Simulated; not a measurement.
Zr₂F₂N:
```
CELL_PARAMETERS angstrom
      3.28146     0.00000     0.00000
     -1.64073     2.84182     0.00000
      0.00000     0.00000    36.00000
ATOMIC_POSITIONS crystal
  F  0.33333 0.66667 0.43140
  Zr 0.66667 0.33333 0.46782
  N  0.00000 0.00000 0.50000
  Zr 0.33333 0.66667 0.53218
  F  0.66667 0.33333 0.56860
```
Free-standing layer in the xy plane with vacuum along z and no interaction between images.

Relaxed with r²SCAN+D4.

Q: All from DFT-r²SCAN+D4 with PAW potentials, unless another level is named. Give the electronic character.

A: metallic.

Q: Next, the gap with spin–orbit coupling?

A: none.

Q: And the work function?

A: 3.41 eV.

Space group P-3m1 (M2XT2 MXene (fcc sites)-type). The layer was typed in or built on a layer type; whether it exists free-standing was not checked. The r²SCAN+D4 relaxation kept the symmetry of its start; whether a distortion lowers the energy is not shown. The workflow began spin-polarised and lost its moments. Scalar-relativistic: spin–orbit coupling is off unless named, which matters more the heavier the elements.

Potentials: the later of the program's two PAW sets.
